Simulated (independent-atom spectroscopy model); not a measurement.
## X-ray fluorescence of K₃NiO₂

Material: K₃NiO₂, density 2.642 g/cm³ (from a DFT-relaxed cell). Calculated with the Sherman equation for a thick sample under monochromatic light: primary fluorescence only, ideal detector. Only a fixed set of main lines is modelled (Kα, Kβ; from Sc Lℓ, Lη, Lα, Lβ1-4,6,15, Lγ1-3; from Gd Mα and Mβ, which are rough), and Siegbahn partners within 80 eV are merged at their weighted mean. Lines under 1 keV or 0.3 % are left out.

Input settings:

```yaml
task: "xrf"
elements: ["K", "Ni", "O"]
counts: [3, 1, 2]
density: 2.642   # g/cm^3
photon_energy: 15.0   # keV
incidence_angle: 90   # deg
take_off_angle: 30   # deg
```

Conditions: 15 keV photons, incidence 90°, take-off 30° from the surface.

```csv
energy (keV),assignment,relative intensity,depth (μm)
3.313,"K Kα1,2",11.6,6.5
3.590,"K Kβ1,3",1.6,8.0
7.472,"Ni Kα1,2",100.0,14
8.265,"Ni Kβ1,3",17.2,18
```

The depth is the 1/e sampling depth of each line in this geometry.

No peak is listed for O: its lines are not excited, lie outside the range or fall under the cut.
